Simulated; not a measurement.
Relaxed-ion elastic tensor of TaTe (rock salt, space group No. 225) in GPa (Voigt order), PBEsol (plane waves, PAW); density 11.53 g/cm³, 22.22 Å³ per atom.

```
  257   49.9   49.9    0.0    0.0    0.0
 49.9    257   49.9    0.0    0.0    0.0
 49.9   49.9    257    0.0    0.0    0.0
  0.0    0.0    0.0  -36.6    0.0    0.0
  0.0    0.0    0.0    0.0  -36.6    0.0
  0.0    0.0    0.0    0.0    0.0  -36.6
```

**Question.** Is the crystal mechanically stable?

**Answer.** No: the smallest eigenvalue of C is -36.6 GPa.

Space group Fm-3m (rock salt). The start of the workflow was typed in or built on a structure type; neither database checked (COD, Materials Project) lists it. Its standing as an ambient phase is unchecked. Symmetry was held in the PBEsol relaxation. At this level the phase is mechanically unstable. The run is not spin-polarised. Its formation energy is positive at this level. As this level gives no gap, shear constants depend on the k-mesh and smearing (Fermi–Dirac, 0.1 eV here). Scalar-relativistic: spin–orbit coupling is off unless named, which matters more the heavier the elements.

Potentials: the earlier of the program's two PAW sets. The files were generated under PBE; for other functionals the program regenerates the frozen cores, and for LDA and PBEsol the local potential too.
